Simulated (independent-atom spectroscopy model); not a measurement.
# Ion backscattering of BaHoFe₄O₇

Material: BaHoFe₄O₇, density 5.622 g/cm³ (from a DFT-relaxed cell). Calculated for a thin film: kinematic factor at the mean atomic weight, Rutherford cross section in the laboratory frame with L'Ecuyer screening, area = atoms × cross section. Energy loss, isotope splitting and nuclear resonances are left out, resolution is ideal, and atoms about as light as the ion give no peak.

Input settings:

```yaml
task: "rbs"
elements: ["Ba", "Ho", "Fe", "O"]
counts: [1, 1, 4, 7]
density: 5.622   # g/cm^3
ion: "Li"
ion_energy: 2.0   # MeV
scattering_angle: 165   # deg
```

Conditions: 2 MeV ⁷Li ions, scattering angle 165°.

```
energy (keV)  assignment  relative intensity  kinematic factor  cross section (b/sr)
         314           O                 6.7            0.1570                 0.127
        1217          Fe                59.5            0.6086                  1.97
        1636          Ba                70.1            0.8179                  9.26
        1692          Ho               100.0            0.8459                  13.2
```

Q: How do the shares of the listed intensity compare with the atomic fractions?

A: Ho: 42.3 % of the intensity, 7.7 % of the atoms; Ba: 29.6 % of the intensity, 7.7 % of the atoms; Fe: 25.2 % of the intensity, 30.8 % of the atoms; O: 2.9 % of the intensity, 53.8 % of the atoms. The Rutherford cross section grows roughly as Z².
